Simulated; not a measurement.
**Question.** Each is relaxed and computed with DFT-r²SCAN with PAW potentials. Which is the only one with a gap?
A) LaAl2Ge2, P-3m1 (La on 1a, Al on 2d, Ge on 2d)
B) Si3Ge, P-4m2 (Si on 2g, Si on 1a, Ge on 1c)
C) SiGe, CsCl type
D) SiNi6Ge, P4/mmm (Pearson symbol tP8)

**Answer.** B, Si3Ge, P-4m2 (Si on 2g, Si on 1a, Ge on 1c). Si3Ge: gap 0.56 eV (indirect); SiNi6Ge: metal; SiGe: metal; LaAl2Ge2: metal. Constructed cells (a structure type filled with these elements, in neither database checked): SiGe, CsCl type. Typed or built starts, not in the databases checked: Si3Ge, P-4m2 (Si on 2g, Si on 1a, Ge on 1c). Standing as an ambient phase not checked: SiNi6Ge, P4/mmm (Pearson symbol tP8); LaAl2Ge2, P-3m1 (La on 1a, Al on 2d, Ge on 2d). Perhaps ordered models of mixed-site phases: SiNi6Ge, P4/mmm (Pearson symbol tP8). Unstable at this level: SiGe, CsCl type. All cells were relaxed under the symmetry of their starts (and spin orders); stability against distortions was not tested throughout. Rows with no word on spin ran without spin polarisation. Spin–orbit coupling is left out wherever it is not named.

Potentials: the earlier of the program's two PAW sets. The files were generated under PBE; for other functionals the program regenerates the frozen cores, and for LDA and PBEsol the local potential too.
